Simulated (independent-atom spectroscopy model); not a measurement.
X-ray reflectivity of MgO / SiC

Model calculation of the specular X-ray reflectivity by Parratt recursion with Névot-Croce roughness and Henke factors; no beam divergence or background; θ is the grazing angle of incidence, not 2θ. Photon energy 8047.8 eV; layers from the top.

| layer | density (g/cm³) | thickness (nm) | roughness of its top (nm) |
| --- | --- | --- | --- |
| MgO | 3.53 | 6.91 | 0.71 |
| SiC | 3.21 | substrate | 0.93 |

| θ (°) | log₁₀ R |
| --- | --- |
| 0.1 | 0.00 |
| 0.15 | -0.01 |
| 0.2 | -0.01 |
| 0.25 | -0.03 |
| 0.3 | -0.81 |
| 0.35 | -1.24 |
| 0.4 | -1.58 |
| 0.45 | -1.88 |
| 0.5 | -2.16 |
| 0.55 | -2.42 |
| 0.6 | -2.66 |
| 0.65 | -2.87 |
| 0.7 | -3.04 |
| 0.75 | -3.18 |
| 0.8 | -3.31 |
| 0.85 | -3.42 |
| 0.9 | -3.54 |
| 0.95 | -3.67 |
| 1 | -3.80 |
| 1.05 | -3.94 |
| 1.1 | -4.09 |
| 1.15 | -4.25 |
| 1.2 | -4.40 |
| 1.25 | -4.54 |
| 1.3 | -4.67 |
| 1.35 | -4.79 |
| 1.4 | -4.90 |
| 1.45 | -5.01 |
| 1.5 | -5.12 |
| 1.55 | -5.23 |
| 1.6 | -5.35 |
| 1.65 | -5.48 |
| 1.7 | -5.62 |
| 1.75 | -5.76 |
| 1.8 | -5.90 |
| 1.85 | -6.03 |
| 1.9 | -6.17 |
| 1.95 | -6.30 |
| 2 | -6.43 |
| 2.05 | -6.55 |

The reflectivity stays below one half from 0.3° on. Away from its ends the grid shows no minima deeper than 0.02 in log₁₀ R, and log₁₀ R is -6.6 at 2.05°.
